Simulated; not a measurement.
Given:

NbTe$_{2}$:
```yaml
crystal:
  lattice:
    - [3.70129, 0.00000, 0.00000]
    - [-1.85065, 3.20542, 0.00000]
    - [0.00000, 0.00000, 6.96369]
  atoms:
    - { symbol: Nb, position: [0.00000, 0.00000, 0.00000] }
    - { symbol: Te, position: [0.66667, 0.33333, 0.73986] }
    - { symbol: Te, position: [0.33333, 0.66667, 0.26014] }
```
The run is spin-polarised, in the one order tried: ferromagnetic.

This is the r²SCAN+D4-relaxed structure.

Problem. All from r²SCAN+D4 in a plane-wave PAW code, unless another level is named. Predict the Bader charges.

Solution. Nb +1.23, Te -0.61 e.

Space group P-3m1 (CdI2 type). The workflow started from a Materials Project entry (that database holds measured and hypothetical structures alike); the Crystallography Open Database copy checked does not list it. COD files the formula under space group No. 12, so this cell is another polymorph or a model. Whether it is the stable phase at ambient conditions was not checked. The r²SCAN+D4 relaxation kept the symmetry of its start; whether a distortion lowers the energy is not shown. Magnetic state: ferromagnetic, the only order run, not a proven ground state. The cell computed holds one magnetic atom, so no antiferromagnetic order was within reach. Other orbital occupations within this spin state were not tried. No Hubbard U is applied. Scalar-relativistic: spin–orbit coupling is off unless named, which matters more the heavier the elements.

Potentials: the later of the program's two PAW sets.
